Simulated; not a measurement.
# HfC: computed property card

HfC (CsCl type, Pm-3m), a = b = c = 2.869 Å, α = β = γ = 90.00°.

Space group Pm-3m (No. 221), CsCl type; conventional cell a = b = c = 2.869 Å, α = β = γ = 90.00°.

Method: plane-wave PAW PBEsol. The cell and atoms are relaxed at this level. Other levels are named where they apply.

**Cell and energy**

```json
{
  "volume_per_atom": "11.81 Å³",
  "density": "13.40 g/cm³",
  "Formation energy from the elements (no fitted shifts)": "0.35 eV/atom"
}
```

**Electronic structure**

```json
{
  "electronic_character": "metallic (no gap)",
  "Density of states at the Fermi level": "1.0 states/eV per atom (mean over ±0.08 eV)",
  "Gap with spin–orbit coupling": "none (metallic)"
}
```

**Mechanics**

```json
{
  "Bulk modulus (Birch–Murnaghan fit)": "2200 kbar",
  "Pressure derivative B′": "4.1",
  "Elastic constants (relaxed ions, GPa)": "C11 = 181, C12 = 238, C44 = -241",
  "mechanical_stability": "unstable (C has a negative eigenvalue)"
}
```

**Phonons**

```json
{
  "highest_zone_centre_frequency": "154 cm⁻¹",
  "zone_centre_stability": "no imaginary mode at Γ"
}
```

The cell is a constructed one: a structure type filled with these elements; neither database checked (COD, Materials Project) lists it. It is not the phase usual at ambient conditions (space group No. 225). The PBEsol relaxation kept the symmetry of its start. The run is not spin-polarised. As this level gives no gap, shear constants depend on the k-mesh and smearing (Fermi–Dirac, 0.1 eV here). As this level gives no gap, phonon frequencies hold no LO–TO term and depend on the k-mesh and smearing (Fermi–Dirac, 0.1 eV here). The references are the lowest solids computed at this level, not always the standard phases. Scalar-relativistic: spin–orbit coupling is off unless named, which matters more the heavier the elements.

Potentials: the earlier of the program's two PAW sets. The files were generated under PBE; for other functionals the program regenerates the frozen cores, and for LDA and PBEsol the local potential too.
